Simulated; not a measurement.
In LDA (plane waves, PAW), Ti3AlC in the anti-perovskite structure (Pm-3m) relaxes to a = 4.105 Å. Al has 12 nearest neighbours from 2.90 Å (cuboctahedral); C has 6 nearest neighbours from 2.05 Å (octahedral). Its formation energy from the elements is -0.64 eV/atom, with no fitted shifts.

Electronic character: metallic (no gap).

The bulk modulus is 172 GPa. The relaxed-ion elastic constants in GPa are C11 = 355, C12 = 80.9, C44 = 89.7. The elastic constants imply a Debye temperature near 678 K. The highest mode at Γ lies at 724 cm⁻¹.

The workflow started from a Materials Project entry (that database holds measured and hypothetical structures alike); the Crystallography Open Database copy checked does not list it. Whether it is the stable phase at ambient conditions was not checked. The cell was relaxed with LDA under the symmetry of its start; its stability against distortions is not shown here. No spin polarisation was allowed. As this level gives no gap, shear constants depend on the k-mesh and smearing (Fermi–Dirac, 0.1 eV here). As this level gives no gap, phonon frequencies hold no LO–TO term and depend on the k-mesh and smearing (Fermi–Dirac, 0.1 eV here). The references are the lowest solids computed at this level, not always the standard phases.

Potentials: the earlier of the program's two PAW sets. The files were generated under PBE; for other functionals the program regenerates the frozen cores, and for LDA and PBEsol the local potential too.
